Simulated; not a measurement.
LuIn3 (Cu3Au type) was relaxed and computed twice (plane waves, PAW), once with PBE and once with r²SCAN.

```csv
,run 1,run 2
cell,"a = 4.561 Å, b = 4.561 Å, c = 4.561 Å, α = 90.00°, β = 90.00°, γ = 90.00°","a = 4.6108 Å, b = 4.6108 Å, c = 4.6108 Å, α = 90.00°, β = 90.00°, γ = 90.00°"
ΔH_f (eV/atom),-0.43,-0.32
```

Q: Which run used which functional?

A: Run 1 is r²SCAN, run 2 is PBE.

Standing as an ambient phase not checked: LuIn3, Cu3Au type. All cells were relaxed under the symmetry of their starts (and spin orders); stability against distortions was not tested throughout. Scalar-relativistic: spin–orbit coupling is off unless named, which matters more the heavier the elements.

Potentials: the later of the program's two PAW sets.

The program is a plane-wave DFT code.

Formation energies count from the lowest solids of the elements computed at the same level, not from gases.
